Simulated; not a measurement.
In$_{2}$Au:
```xyz
3
Lattice="0.0000 3.3457 3.3457 3.3457 0.0000 3.3457 3.3457 3.3457 0.0000" Properties=species:S:1:pos:R:3 pbc="T T T"
In     5.0185     5.0185     5.0185
In     1.6728     1.6728     1.6728
Au     0.0000     0.0000     0.0000
```

Relaxed with PBE. Special points in fractions of this cell's reciprocal vectors: Γ (0.000, 0.000, 0.000); X (0.500, 0.000, 0.500); U (0.625, 0.250, 0.625); K (0.375, 0.375, 0.750); L (0.500, 0.500, 0.500); W (0.500, 0.250, 0.750).

Problem. List the band energies nearest the Fermi level at these points for DFT-PBE with PAW potentials.

Solution. In eV from the Fermi level; about four levels below and three above (degenerate sets whole), none deeper than 8.9 eV; points with the same levels are listed once.

```tsv
k	below	above
Γ	-5.21 -5.21 -5.21 -4.47 -4.47 -0.11	2.90 2.90 2.90
X	-4.02 -1.61 -1.61 -0.56	2.37 8.42 8.42
U	-4.45 -4.08 -3.14 -0.94	0.87 4.21 6.14
L	-4.99 -4.99 -4.47 -4.47 -4.38	0.91 0.91 1.33
W	-4.27 -3.70 -3.70 -1.88	3.34 3.34 4.77
```

Space group Fm-3m (fluorite or antifluorite type). The first step of the workflow began from a Materials Project structure, measured or hypothetical; the Crystallography Open Database files this formula in space group No. 225, but the cells were not matched. Whether it is the stable phase at ambient conditions was not checked. Symmetry was held in the PBE relaxation; whether a distortion lowers the energy is not shown. Scalar-relativistic: spin–orbit coupling is off unless named, which matters more the heavier the elements.

Potentials: the later of the program's two PAW sets.
